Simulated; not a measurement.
TiAl2 in space group Fddd (No. 70; Al on 16f, Ti on 8b) at seven volumes, PBEsol (plane waves, PAW), shape and atoms relaxed at each. One row is withheld.

| V (Å³/atom) | P (GPa) |
|---|---|
| 14.766 | 11.80 |
| 15.253 | 7.23 |
| 15.740 | 3.32 |
| 16.227 | 0.00 |
| 16.714 | ? |
| 17.200 | -5.23 |
| 17.687 | -7.34 |

### Question
Fit the shown pressures and predict the withheld one.

### Answer
Third-order Birch–Murnaghan: P = (3/2)B₀(x^(7/2) − x^(5/2))[1 + (3/4)(B′ − 4)(x − 1)] with x = (V₀/V)^(2/3). Least squares on the six rows gives V₀ = 16.228 Å³/atom, B₀ = 102.2 GPa, B′ = 4.26. At V = 16.714, x = 0.9805 and P = -2.83 GPa. The run itself gave -2.79 GPa.

The start of the workflow was typed in or built on a structure type; neither database checked (COD, Materials Project) lists it. COD files the formula under space group No. 65. Its standing as an ambient phase is unchecked. The cell was relaxed with PBEsol under the symmetry of its start. At this level the phase is dynamically unstable (imaginary phonons). No spin polarisation was allowed.

Potentials: the earlier of the program's two PAW sets. The files were generated under PBE; for other functionals the program regenerates the frozen cores, and for LDA and PBEsol the local potential too.
